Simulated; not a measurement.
Here is the system:

HfO2:
```cif
data_Hf3O6
_chemical_formula_sum 'Hf3 O6'
_space_group_name_H-M_alt 'R3m :H'
_space_group_IT_number 160
_space_group_name_Hall 'R 3 -2"'
_cell_length_a 3.11878
_cell_length_b 3.11878
_cell_length_c 17.00919
_cell_angle_alpha 90.000
_cell_angle_beta 90.000
_cell_angle_gamma 120.000
loop_
_atom_site_label
_atom_site_type_symbol
_atom_site_symmetry_multiplicity
_atom_site_Wyckoff_symbol
_atom_site_fract_x
_atom_site_fract_y
_atom_site_fract_z
_atom_site_occupancy
Hf1 Hf 3 a 0.00000 0.00000 0.00002 1
O1 O 3 a 0.00000 0.00000 0.26486 1
O2 O 3 a 0.00000 0.00000 0.40181 1
```
(The calculation used a cell of 3 atoms; values per cell refer to that cell.)

This is the PBE-relaxed structure.

Task: All from DFT-PBE with PAW potentials, unless another level is named. Estimate the formation energy from the elements (no fitted shifts).

Result: -2.67 eV/atom.

Task: Give the band gap.

Result: 1.86 eV (indirect).

Task: Give the smallest direct gap on the standard path.

Result: 2.08 eV.

Task: Give the electron effective mass.

Result: 1.4, 1.4, 30 mₑ (principal values).

Task: And the weight of the valence-edge state by species (Voronoi cells)?

Result: O 98 %, Hf 2 %.

Task: What about the weight of the conduction-edge state by species (Voronoi cells)?

Result: Hf 66 %, O 34 %.

A made-up cell: these elements were put on the sites of a structure type; neither database checked (COD, Materials Project) lists it. It is not the phase usual at ambient conditions (space group No. 14, 29). Symmetry was held in the PBE relaxation; its stability against distortions is not shown here. No spin polarisation was allowed. A crystal of weakly bound layers computed without a dispersion correction: the cell and the soft elastic constants depend strongly on that. The references are the lowest solids computed at this level, not always the standard phases (solids in place of the gases). Scalar-relativistic: spin–orbit coupling is off unless named, which matters more the heavier the elements.

Potentials: the later of the program's two PAW sets.
